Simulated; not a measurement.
AlRh3N (anti-perovskite, space group No. 221) at seven volumes, r²SCAN (plane waves, PAW), scaled uniformly. One row is withheld.

```csv
V (Å³/atom),P (GPa)
11.738,28.08
12.125,17.06
12.512,?
12.899,0.00
13.286,-6.54
13.673,-12.02
14.060,-16.60
```

Task: Fit the shown pressures and predict the withheld one.

Result: Third-order Birch–Murnaghan: P = (3/2)B₀(x^(7/2) − x^(5/2))[1 + (3/4)(B′ − 4)(x − 1)] with x = (V₀/V)^(2/3). Least squares on the six rows gives V₀ = 12.899 Å³/atom, B₀ = 237.1 GPa, B′ = 4.82. At V = 12.512, x = 1.0205 and P = 7.77 GPa. The run itself gave 7.79 GPa.

Space group Pm-3m (anti-perovskite). The start of the workflow was typed in or built on a structure type; neither database checked (COD, Materials Project) lists it. Its standing as an ambient phase is unchecked. The r²SCAN relaxation kept the symmetry of its start; whether a distortion lowers the energy is not shown. The final state is ferromagnetic, the only order run, not a proven ground state. The volume moved by 18 % from the start of the relaxation. Other orbital occupations within this spin state were not tried. No Hubbard U is applied.

Potentials: the earlier of the program's two PAW sets. The files were generated under PBE; for other functionals the program regenerates the frozen cores, and for LDA and PBEsol the local potential too.
